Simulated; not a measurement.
Values for one crystal, relaxed and computed with plane-wave PAW r²SCAN; other levels are named.

* **Volume per atom**: 19.96 Å³
* **Band gap**: 0.14 eV (indirect)
* **Conduction-band minimum**: at K (2 equivalent valleys)
* **Smallest direct gap on the standard path**: 0.29 eV
* **Valence-band maximum**: at Γ
* **Formation energy from the elements (no fitted shifts)**: -3.30 eV/atom

### Question
Pick the material that matches.
A) BN, R3m (B on 3a, N on 3a)
B) Ce2SeO2, P-3m1 (Ce on 2d, Se on 1b, O on 2d)
C) CuI, P-3m1 (Cu on 2d, I on 2d)
D) MgO, rock salt

### Answer
B, Ce2SeO2, P-3m1 (Ce on 2d, Se on 1b, O on 2d)

The first step of the workflow began from a Materials Project structure, measured or hypothetical; the Crystallography Open Database copy checked does not list it. Whether it is the stable phase at ambient conditions was not checked. Symmetry was held in the r²SCAN relaxation; whether a distortion lowers the energy is not shown. Spin order of the final state: ferromagnetic, the only order run, not a proven ground state. Caveat: open 4f shells can settle in a state that is not the lowest. Other orbital occupations within this spin state were not tried. No Hubbard U is applied, so a gap that involves 4f states can come out far too small. The references are the lowest solids computed at this level, not always the standard phases (solids in place of the gases); cerium is fcc, run without spin polarisation. Spin–orbit coupling is left out wherever it is not named.

Potentials: the later of the program's two PAW sets.
